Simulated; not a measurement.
MgO:
```
MgO
1.0
    5.51074     0.00000     0.00000
    0.00000     5.51074     0.00000
    0.00000     0.00000     3.27642
Mg O
4 4
Direct
  0.32053   0.67947   0.00000
  0.67947   0.32053   0.00000
  0.82053   0.82053   0.50000
  0.17947   0.17947   0.50000
  0.31657   0.31657   0.00000
  0.68343   0.68343   0.00000
  0.18343   0.81657   0.50000
  0.81657   0.18343   0.50000
```

Tensor components refer to the Cartesian frame of this cell.

### Question
Give the high-frequency dielectric tensor and the Born effective charge tensors of the independent atoms from DFPT, DFT-PBEsol with PAW potentials.

### Answer

ε∞:
```
3.01  0.00  0.00
0.00  3.01  0.00
0.00  0.00  2.96
```
Z* of atom 1 (Mg), rows: field, columns: displacement, in e:
```
 1.81  -0.09   0.00
-0.09   1.81   0.00
 0.00   0.00   1.78
```
Z* of atom 5 (O), rows: field, columns: displacement, in e:
```
-1.81  -0.11   0.00
-0.11  -1.81   0.00
 0.00   0.00  -1.78
```

Space group P4_2/mnm. The start of the workflow was typed in or built on a structure type; neither database checked (COD, Materials Project) lists it. It is not the phase usual at ambient conditions (space group No. 225). The PBEsol relaxation kept the symmetry of its start; whether a distortion lowers the energy is not shown.

Potentials: the earlier of the program's two PAW sets. The files were generated under PBE; for other functionals the program regenerates the frozen cores, and for LDA and PBEsol the local potential too.
